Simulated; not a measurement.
Input and command of a calculation (plane waves; scalar-relativistic PAW potentials unless the input names others):

```yaml
crystal:
  lattice:
    - [-4.508544, 4.432142, 0.198027]
    - [-5.439818, -0.733247, 5.376315]
    - [0.09011, 4.720279, 4.733177]
  atoms:
    - { symbol: O, position: [0.8183916732, 0.8536080772, 0.4745831757] }
    - { symbol: O, position: [0.351141868, 0.8354596651, 0.4023496696] }
    - { symbol: O, position: [0.0131433066, 0.5017503632, 0.2441078256] }
    - { symbol: O, position: [0.8782993145, 0.9233826349, 0.8118669512] }
    - { symbol: O, position: [0.2794647851, 0.5078843908, 0.3993919917] }
    - { symbol: O, position: [0.3154388757, 0.8665491213, 0.9022529263] }
    - { symbol: O, position: [0.9119269755, 0.3736650809, 0.8240656905] }
    - { symbol: O, position: [0.6561865218, 0.5966972594, 0.0988847583] }
    - { symbol: O, position: [0.5925562939, 0.1653739071, 0.0760843385] }
    - { symbol: O, position: [0.6017540773, 0.6019233821, 0.6526947668] }
    - { symbol: O, position: [0.1063906952, 0.1300659773, 0.1369422483] }
    - { symbol: O, position: [0.2713277283, 0.4680559294, 0.8175651092] }
    - { symbol: O, position: [0.7040434671, 0.2378296577, 0.5047989719] }
    - { symbol: O, position: [0.1907119765, 0.1184972897, 0.5648792094] }
    - { symbol: Al, position: [0.9880124186, 0.4133270765, 0.0407267631] }
    - { symbol: Al, position: [0.982460772, 0.0078126392, 0.4768238982] }
    - { symbol: Al, position: [0.4712256158, 0.8817908305, 0.5763190279] }
    - { symbol: Al, position: [0.9457273295, 0.5614498681, 0.5150833079] }
    - { symbol: Ti, position: [0.9873308118, 0.0931310576, 0.8826491442] }
    - { symbol: Ti, position: [0.5179091668, 0.4921004276, 0.4907034482] }
    - { symbol: Zr, position: [0.5071687251, 0.921122395, 0.0394780493] }
    - { symbol: Zr, position: [0.4215031331, 0.4700892483, 0.0440800838] }
kpoints:
  mp_grid: { grid: [5, 4, 4] }
hamiltonian:
  xc: pbe
  hubbard: { sites: [{ species: Zr, l: d, u_eff: 4.0 }], double_counting: amf }
scf:
  occupations: { method: gaussian, width: 0.02 }
output:
  forces: true
  eigenvalues: true
  stress: true
accuracy: medium
```

```bash
dft run input.yaml --threads 4 --pin off --max-ram 9216MiB --backend cpu --events-out ev --progress --plain --runs-dir out
```

Abridged log:
```
Basis set: ecut = 420 eV, 4713 PW (Γ), exchange–correlation on 90×108×90 points (8 copies of the dense FFT grid, shifted against one another)
Bands: 94, of which v1, the nominal top of the filled ones, is band 72 counted from 1 (71 counted from 0)
Symmetry: 1 space group operations
k-points: 42 of 80 (time reversal used)
SCF iter   1: F=—  HF=-23496.763020 eV  |F-HF|=—  |Δ(HF+E_count)|=         —  Δρ=7.97e-2  dr2=2.07e1  ethr=3.10e-3  ⟨swp⟩=6.0  Hψ=15105  notcnv=0  defer=335
SCF iter   2: F=—  HF=-23492.202658 eV  |F-HF|=—  |Δ(HF+E_count)|=    4.56e0  Δρ=4.03e-2  dr2=4.84e0  ethr=3.10e-3  ⟨swp⟩=2.0  Hψ=7256  notcnv=0  defer=598
SCF iter   3: F=—  HF=-23491.376821 eV  |F-HF|=—  |Δ(HF+E_count)|=   8.26e-1  Δρ=2.33e-2  dr2=1.60e0  ethr=3.10e-3  ⟨swp⟩=3.0  Hψ=8842  notcnv=0  defer=665
SCF iter   4: F=—  HF=-23491.192913 eV  |F-HF|=—  |Δ(HF+E_count)|=   1.84e-1  Δρ=1.08e-2  dr2=3.38e-1  ethr=1.11e-3  ⟨swp⟩=2.4  Hψ=5571  notcnv=0  defer=681
SCF iter   5: F=—  HF=-23491.171126 eV  |F-HF|=—  |Δ(HF+E_count)|=   2.18e-2  Δρ=4.75e-3  dr2=5.31e-2  ethr=2.35e-4  ⟨swp⟩=2.9  Hψ=6943  notcnv=0  defer=682
SCF iter   6: F=—  HF=-23491.178887 eV  |F-HF|=—  |Δ(HF+E_count)|=   7.76e-3  Δρ=1.88e-3  dr2=1.20e-2  ethr=3.69e-5  ⟨swp⟩=2.9  Hψ=5673  notcnv=0  defer=678
SCF iter   7: F=—  HF=-23491.182585 eV  |F-HF|=—  |Δ(HF+E_count)|=   3.70e-3  Δρ=7.88e-4  dr2=2.04e-3  ethr=8.30e-6  ⟨swp⟩=2.0  Hψ=5215  notcnv=0  defer=678
SCF iter   8: F=—  HF=-23491.183936 eV  |F-HF|=—  |Δ(HF+E_count)|=   1.35e-3  Δρ=6.60e-4  dr2=1.11e-3  ethr=1.42e-6  ⟨swp⟩=2.0  Hψ=5617  notcnv=0  defer=678
SCF iter   9: F=—  HF=-23491.183866 eV  |F-HF|=—  |Δ(HF+E_count)|=   6.96e-5  Δρ=1.74e-4  dr2=7.50e-5  ethr=7.71e-7  ⟨swp⟩=2.0  Hψ=5339  notcnv=0  defer=678
SCF iter  10: F=—  HF=-23491.183682 eV  |F-HF|=—  |Δ(HF+E_count)|=   1.84e-4  Δρ=1.19e-4  dr2=3.63e-5  ethr=5.21e-8  ⟨swp⟩=2.0  Hψ=5839  notcnv=0  defer=678
SCF iter  11: F=—  HF=-23491.183683 eV  |F-HF|=—  |Δ(HF+E_count)|=   1.14e-6  Δρ=4.53e-5  dr2=5.27e-6  ethr=2.52e-8  ⟨swp⟩=2.0  Hψ=5130  notcnv=0  defer=678
SCF iter  12: F=—  HF=-23491.183687 eV  |F-HF|=—  |Δ(HF+E_count)|=   3.22e-6  Δρ=2.23e-5  dr2=1.21e-6  ethr=3.66e-9  ⟨swp⟩=2.0  Hψ=5107  notcnv=0  defer=678
SCF iter  13: F=—  HF=-23491.183687 eV  |F-HF|=—  |Δ(HF+E_count)|=   3.64e-7  Δρ=8.77e-6  dr2=2.16e-7  ethr=8.42e-10  ⟨swp⟩=2.0  Hψ=5249  notcnv=0  defer=678
SCF iter  14: F=—  HF=-23491.183687 eV  |F-HF|=—  |Δ(HF+E_count)|=   9.03e-8  Δρ=6.59e-6  dr2=1.27e-7  ethr=6.94e-11  ⟨swp⟩=12.1  Hψ=19388  notcnv=0
SCF iter  15: F=-23491.183687 eV  HF=-23491.183687 eV  |F-HF|=1.51e-9  |Δ(HF+E_count)|=   1.26e-8  Δρ=1.57e-6  dr2=7.15e-9  ethr=6.94e-11  ⟨swp⟩=4.0  Hψ=11745  notcnv=0
SCF 1 converged in 15 iterations: F = -23491.183687 eV  dr2 = 7.15e-9
SCF converged after 15 iterations
Free energy (F): -23491.183687 eV
Harris-Foulkes:  -23491.183687 eV  (|F-HF|=1.51e-9)
Internal energy: -23491.183687 eV  (E = F + TS)
E sigma→0 (E₀):  -23491.183687 eV
Fermi energy:    9.366396 eV
DFT+U double counting: amf (around mean field; hamiltonian.hubbard.double_counting)
--- Forces (eV/Å), atoms counted from 1 ---
  atom   1  O      0.04792743     0.13332997    -0.12361992
  atom   2  O      0.04635074    -0.05914424    -0.23318525
  atom   3  O     -0.07583289     0.08844262    -0.12770703
  atom   4  O      0.25414615     0.16267722     0.06416458
  atom   5  O      0.32033159    -0.45209670    -0.23403475
  atom   6  O      0.02468015     0.13906402    -0.09308714
  atom   7  O     -0.23596797     0.07176418     0.01023485
  atom   8  O     -0.22558747     0.32961403     0.03642108
  atom   9  O      0.14028253     0.04732398     0.08157352
  atom  10  O     -0.16679245    -0.02211659    -0.19648149
  atom  11  O     -0.03341050    -0.12134915     0.03780801
  atom  12  O      0.20495551     0.29019879     0.33289619
  atom  13  O     -0.17501797     0.13757133     0.03547086
  atom  14  O     -0.01976217     0.10595860     0.00243058
  atom  15  Al     0.47150982    -0.44520377    -0.06222430
  atom  16  Al     0.08827997    -0.09347829    -0.11705550
  atom  17  Al    -0.31710690    -0.20032316    -0.00192356
  atom  18  Al     0.18566122    -0.07243192     0.33781092
  atom  19  Ti     0.08884250     0.15696047     0.16071064
  atom  20  Ti     0.13857225    -0.28094541     0.43016249
  atom  21  Zr    -0.30461611    -0.11732886    -0.04968480
  atom  22  Zr    -0.45747555     0.20146265    -0.29067904
--- Stress (GPa, compression-positive) ---
        2.121539      -1.578259       0.929137
       -1.578252       1.151067       0.226677
        0.929127       0.226697       0.998444
  P = ⅓ Tr σ = 1.4237 GPa (14.237 kbar)
Occupation matrices written to <dir>
```

Apart from outputs and empty bands, the input differs from a reference run on usual settings in hamiltonian.hubbard: not typed → {"sites": [{"species": "Zr", "l": "d", "u_eff": 4.0}], "double_counting": "amf"}; accuracy: not typed → "medium"; basis.ecutwfc: 420 → not typed. The reference, at the same geometry (not necessarily relaxed), gave pressure 1.42 GPa, largest force 0.653 eV/Å, gap on the mesh 3.16 eV. This run converged in 15 SCF iterations (reference: 10) with an energy at zero smearing 2.97 meV/atom below the reference's (the Hamiltonian itself differs), pressure 1.42 GPa, largest force 0.651 eV/Å, gap on the mesh 3.18 eV.

Time: 13 s on 4 threads of AMD EPYC 9R45 96-Core Processor (Zen 5), with other jobs on the host, peak memory 1.7 GiB.